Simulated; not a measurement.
Input file for the unnamed code:

Unnamed-code input:
```yaml
crystal:
  lattice:
    - [1.3249819889, -4.6405693525, 0.0]
    - [1.3249819889, 4.6405693525, 0.0]
    - [0.0, 0.0, 3.9661423987]
  atoms:
    - { symbol: Al, position: [0.6544957245, 0.3455042755, 0.25] }
    - { symbol: Ni, position: [0.9211495827, 0.0788504173, 0.25] }
    - { symbol: Al, position: [0.3455042755, 0.6544957245, 0.75] }
    - { symbol: Ni, position: [0.0788504173, 0.9211495827, 0.75] }
kpoints:
  mp_grid: { grid: [16, 16, 10] }
  band_path:
    path:
      - [[0.0, 0.0, 0.0], [-0.5, 0.5, 0.0], [-0.2703806215, 0.7296193785, 0.0]]  # Γ-Y-C_0
      - [[0.2703806215, 0.2703806215, 0.0], [0.0, 0.0, 0.0], [0.0, 0.0, 0.5], [0.2703806215, 0.2703806215, 0.5]]  # Σ_0-Γ-Z-A_0
      - [[-0.2703806215, 0.7296193785, 0.5], [-0.5, 0.5, 0.5], [-0.5, 0.5, 0.0]]  # E_0-T-Y
      - [[0.0, 0.0, 0.0], [0.0, 0.5, 0.0], [0.0, 0.5, 0.5], [0.0, 0.0, 0.5], [-0.5, 0.5, 0.5]]  # Γ-S-R-Z-T
    npoints: 10
basis: { xc_grid: 2 }
hamiltonian:
  xc: pbesol
  pseudopotentials: { kind: paw }
scf:
  n_extra_bands: 8
  convergence: { dr2_threshold: 0.0000000001 }
  occupations: { method: gaussian, width: 0.1 }
checkpoint: { write: metal.run }
output:
  forces: true
  stress: true
  eigenvalues: true
  cutoff_correction: 700 eV
  dos:
    e_range: [-15.0, 12.0]
    de: 0.05
    nscf_kmesh: { grid: [24, 24, 16] }
    projected: { site_lists: { cell: [Al, Ni] } }
```

Output (shortened):

```
Pseudopotentials: kind: paw
Pseudopotential: Al, paw, valence charge 3
Pseudopotential: Ni, paw, valence charge 18
Functional definition: PBEsol
Crystal: 4 atoms, lattice volume = 48.773 Å³
Basis set: ecut = 420 eV, 951 PW (Γ), exchange–correlation on 72×72×54 points (8 copies of the dense FFT grid, shifted against one another)
Bands: 29, of which v1, the nominal top of the filled ones, is band 21 counted from 1 (20 counted from 0)
Symmetry: 8 space group operations
Space group: Cmcm (ITA 63), of the structure as read, at distance tolerance 3.7e-5 Å
k-points: 438 of 2560
PAW frozen core: Al, regenerated for the run's functional, and the local potential with it
PAW frozen core: Ni, regenerated for the run's functional, and the local potential with it
Initial wavefunctions: pseudopotential atomic-orbital guess
Eigensolver: davidson
Functional: x = pbesol(κ = 0.804, μ = 0.12345679012345678), c = pbesol(β = 0.046)
SCF iter   1: F=—  HF=-12661.062451 eV  |F-HF|=—  |Δ(HF+E_count)|=         —  Δρ=1.95e-2  dr2=9.94e-2  ethr=1.77e-3  ⟨swp⟩=5.5  Hψ=55993  notcnv=0  defer=142
all-band conjugate gradients solve this SCF's bands
preconditioner: auto → Kerker (q_TF=auto, 2.661 Å⁻¹)
SCF iter   2: F=—  HF=-12661.049284 eV  |F-HF|=—  |Δ(HF+E_count)|=   1.32e-2  Δρ=5.00e-3  dr2=6.93e-3  ethr=2.37e-4  ⟨swp⟩=2.0  Hψ=18500  notcnv=0  defer=808
SCF iter   3: F=—  HF=-12661.048416 eV  |F-HF|=—  |Δ(HF+E_count)|=   8.68e-4  Δρ=1.11e-3  dr2=4.24e-4  ethr=1.65e-5  ⟨swp⟩=1.3  Hψ=11980  notcnv=0  defer=808
SCF iter   4: F=—  HF=-12661.048327 eV  |F-HF|=—  |Δ(HF+E_count)|=   8.90e-5  Δρ=2.17e-4  dr2=2.24e-5  ethr=1.01e-6  ⟨swp⟩=2.4  Hψ=19007  notcnv=0  defer=808
SCF iter   5: F=—  HF=-12661.048319 eV  |F-HF|=—  |Δ(HF+E_count)|=   8.25e-6  Δρ=4.71e-5  dr2=1.91e-6  ethr=5.34e-8  ⟨swp⟩=2.2  Hψ=17506  notcnv=0  defer=808
SCF iter   6: F=—  HF=-12661.048317 eV  |F-HF|=—  |Δ(HF+E_count)|=   1.62e-6  Δρ=1.15e-5  dr2=7.04e-8  ethr=4.54e-9  ⟨swp⟩=2.4  Hψ=17452  notcnv=0  defer=808
SCF iter   7: F=—  HF=-12661.048317 eV  |F-HF|=—  |Δ(HF+E_count)|=   2.98e-8  Δρ=3.58e-6  dr2=3.73e-9  ethr=1.68e-10  ⟨swp⟩=2.2  Hψ=19496  notcnv=0  defer=808
SCF iter   8: F=—  HF=-12661.048317 eV  |F-HF|=—  |Δ(HF+E_count)|=  5.48e-10  Δρ=6.77e-7  dr2=2.25e-10  ethr=8.88e-12  ⟨swp⟩=2.5  Hψ=18367  notcnv=0  defer=808
SCF iter   9: F=-12661.048317 eV  HF=-12661.048317 eV  |F-HF|=2.36e-11  |Δ(HF+E_count)|=  8.19e-11  Δρ=2.23e-7  dr2=2.33e-11  ethr=1.00e-12  ⟨swp⟩=8.3  Hψ=61122  notcnv=0
SCF 1 converged in 9 iterations: F = -12661.048317 eV  dr2 = 2.33e-11
NSCF: frozen V_eff on 114 k-points
NSCF: frozen V_eff on 1413 k-points
SCF converged after 9 iterations
Free energy (F): -12661.048317 eV
Harris-Foulkes:  -12661.048317 eV  (|F-HF|=2.36e-11)
Internal energy: -12661.038912 eV  (E = F + TS)
E sigma→0 (E₀):  -12661.043615 eV
Entropy (-TS):   -0.009405 eV (-2.351 meV/atom)
Estimated correction to a cutoff of 700 eV: -0.004869 eV
Fermi energy:    13.428760 eV
--- Per-component energies (eV) ---
  E_band       = -687.650162
  E_kinetic    = 622.085490
  E_local      = -9431.007758  (includes V_loc(G=0)·N_el)
  E_nonlocal   = 1294.971239
  E_hartree    = 4084.484074
  E_xc         = -251.219788
  E_vxc        = -281.511851  (∫ρ·V_xc dr)
  E_paw        = -4103.065174  (= ΣΔE_a)
  E_vpaw       = -1061.155976  (= ΣTr[D̂ρ^β])
  E_aug_tail   = 0.001054  (compensation charges beyond the density's cutoff)
  E_ewald      = -4877.720905
  E_core_change = 0.432856  (= ΣΔE_core)
  E_smearing   = -0.009405  (= −TS)
  E_closure    =  0.000000  (closes the sum)
  Σ components = -12661.048317   (vs F -12661.048317, Δ=0.00e0)
  [band-id]    e_kinetic+e_local+e_nonlocal+2·e_hartree+e_vxc+e_vpaw+e_augmentation_tail = -687.649653   (vs E_band -687.650162, Δ=5.09e-4)
--- Forces (eV/Å), atoms counted from 1 ---
  atom   1  Al     0.00000000    -0.00023563     0.00000000
  atom   2  Ni     0.00000000    -0.00045276     0.00000000
  atom   3  Al     0.00000000     0.00023563     0.00000000
  atom   4  Ni     0.00000000     0.00045276     0.00000000
  max |Σ_I F_I| component: 0.00e0 eV/Å
--- Stress (GPa, compression-positive) ---
        0.007431       0.000000       0.000000
        0.000000      -0.002966       0.000000
        0.000000       0.000000      -0.008026
  P = ⅓ Tr σ = -0.0012 GPa (-0.012 kbar)
  The stress holds the Pulay correction. Without it, at fixed plane waves, as pw.x and ABINIT print it: P = -0.0550 GPa
  The stress includes an estimate of the error left by incomplete SCF convergence (largest component -0.0001 GPa).
--- Band table (eV; the first three rows and the last of 438) ---
  k-point 0: bands = ["-89.4920", "-89.4787", "-50.0915", "-50.0649", "-50.0259", "-50.0096", "-49.9980", "-49.9864", "2.4877", "7.6754", "8.8718", "10.2236", "10.2435", "10.4313", "11.2648", "11.6892", "11.7455", "11.9940", "12.1381", "12.3371", "12.3762", "12.6021", "15.5487", "18.6080", "19.4765", "20.0890", "21.0249", "24.2266", "24.3680"]
  k-point 1: bands = ["-89.4916", "-89.4790", "-50.0913", "-50.0661", "-50.0250", "-50.0095", "-49.9978", "-49.9867", "2.5849", "7.6479", "8.9196", "9.8481", "10.2930", "10.4466", "11.1584", "11.6688", "11.7295", "11.9644", "12.1624", "12.3523", "12.4644", "12.5437", "16.0683", "18.0119", "18.3844", "21.4528", "21.7475", "24.3026", "24.4886"]
  k-point 2: bands = ["-89.4907", "-89.4800", "-50.0907", "-50.0694", "-50.0226", "-50.0094", "-49.9969", "-49.9876", "2.8749", "7.4089", "9.0517", "9.2683", "10.3329", "10.4888", "11.0554", "11.6123", "11.6968", "11.8946", "12.2199", "12.3715", "12.3815", "12.5286", "16.6542", "17.0593", "18.0546", "23.0305", "23.2515", "24.5308", "24.8454"]
  k-point 437: bands = ["-89.4853", "-89.4853", "-50.0835", "-50.0835", "-50.0128", "-50.0128", "-49.9922", "-49.9922", "6.0597", "6.0597", "6.8806", "6.8806", "10.6621", "10.6621", "10.8601", "10.8601", "11.7355", "11.7355", "12.3039", "12.3039", "12.3371", "12.3371", "20.3785", "20.3785", "21.7866", "21.7866", "23.8405", "23.8405", "24.9316"]
  band table: 29 of 29 bands, residual norms ≤ 1.0e-3 eV
```

Cost: about 2.4 core-minutes (a rough figure) on shared cores.

The start of the workflow was typed in or built on a structure type; neither database checked (COD, Materials Project) lists it. It is not the phase usual at ambient conditions (space group No. 221). Symmetry was held in the PBEsol relaxation; whether a distortion lowers the energy is not shown. No spin polarisation was allowed. Axis ratios of metals converge slowly with the k-mesh, so a and c are less sure than the volume.

Potentials: the later of the program's two PAW sets.

The unnamed code is a plane-wave DFT program.
